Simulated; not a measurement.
**Notes on HfSb2**

```xyz
3
Lattice="-2.4679 2.4679 3.1359 2.4679 -2.4679 3.1359 2.4679 2.4679 -3.1359" Properties=species:S:1:pos:R:3 pbc="T T T"
Sb    0.0000    2.4679    1.5679
Sb    2.4679    0.0000    1.5679
Hf    0.0000    0.0000    0.0000
```

The numbers come from plane-wave PAW DFT: r2SCAN, no spin polarisation, 500 eV, 10×10×10 Γ-centred k points, gaussian occupations (width 0.139 eV). Nothing was relaxed.

Is the cell too large or too small?

The pressure is 9.3 GPa (compression positive), so with the atoms held at these fractions the cell would first expand. The principal stresses 7.6, 10.2, 10.2 GPa differ, so its shape would change too.

Are the atoms at rest?

The forces vanish by the symmetry of the sites.

Which element gives electrons and which takes them?

Bader charges in e: Hf +1.43, Sb -0.72. In the mean Hf gives up most and Sb takes most.

What is the formation energy?

-0.02 eV an atom against the elements' usual phases (free molecules for gases, crystals otherwise, with no correction for O₂ or N₂), too near zero to call. Relaxing would lower it.

What happens at the Fermi level?

It is a metal, with about 2.2 states/eV a cell as the mean within 0.25 eV of the Fermi level, mostly Sb p (45 %) and Hf d (44 %).

What do density and ELF say about some of the short contacts?

Sb–Hf at 2.92 Å: least valence density 0.32 e/Å³ and ELF 0.46 there. Sb–Sb at 3.14 Å: least valence density 0.24 e/Å³ and ELF 0.41 there. Both are smooth PAW fields, read partly inside the augmentation spheres.

Origin: a known structure type with other elements, at an estimated volume, so it need not be a known compound.

The run behind this (3 atoms in its input) took 64 s of wall time on one thread (processor not recorded). The program was a development build.
